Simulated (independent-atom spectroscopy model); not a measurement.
Calculated thin-foil intensities (RBEB ionisation, xraylib yields and rates) for an ideal detector. Only a fixed set of main lines is modelled (Kα, Kβ; from Sc Lℓ, Lη, Lα, Lβ1-4,6,15, Lγ1-3; from Gd Mα and Mβ, which are rough), and Siegbahn partners within 80 eV are merged at their weighted mean. Lines under 0.5 % are left out. Conditions: 200 keV beam, spectrum up to 20 keV.

Question: Every element of the compound shows at least one peak. Which elements are present, and in what ratio?

```tsv
energy (keV)	relative intensity
1.185	8.7
1.217	3.5
2.050	100.0
2.127	46.6
2.905	0.61
3.286	16.2
3.487	6.3
3.559	1.6
3.714	1.8
3.922	0.71
5.362	0.62
6.054	15.1
6.687	1.3
6.713	6.8
6.832	1.9
7.102	2.6
7.790	1.2
8.098	0.77
8.266	3.2
9.362	6.6
9.443	57.8
9.975	0.64
10.840	0.78
10.854	3.0
11.071	23.6
11.235	3.6
11.248	11.9
12.942	4.6
13.273	0.77
13.361	0.97
```

In this model the signal per atom, relative to the largest, is 0.604 for the peak at 6.054, 1.00 for the peak at 2.050, 0.648 for the peak at 3.286.

Answer: GdInPt₄. Assignments: 1.185 Gd Mα1,2, 1.217 Gd Mβ, 2.050 Pt Mα1,2, 2.127 Pt Mβ, 2.905 In Lℓ, 3.286 In Lα1,2, 3.487 In Lβ1, 3.559 In Lβ3,4, 3.714 In Lβ2,15, 3.922 In Lγ1, 5.362 Gd Lℓ, 6.054 Gd Lα1,2, 6.687 Gd Lβ4, 6.713 Gd Lβ1, 6.832 Gd Lβ3, 7.102 Gd Lβ2,15, 7.790 Gd Lγ1, 8.098 Gd Lγ2,3, 8.266 Pt Lℓ, 9.362 Pt Lα2, 9.443 Pt Lα1, 9.975 Pt Lη, 10.840 Pt Lβ6, 10.854 Pt Lβ4, 11.071 Pt Lβ1, 11.235 Pt Lβ3, 11.248 Pt Lβ2,15, 12.942 Pt Lγ1, 13.273 Pt Lγ2, 13.361 Pt Lγ3. Intensity over signal per atom gives Gd 15.1/0.604 ≈ 25, Pt 100.0/1.00 ≈ 100, In 16.2/0.648 ≈ 25, in the ratio 1 : 4 : 1.
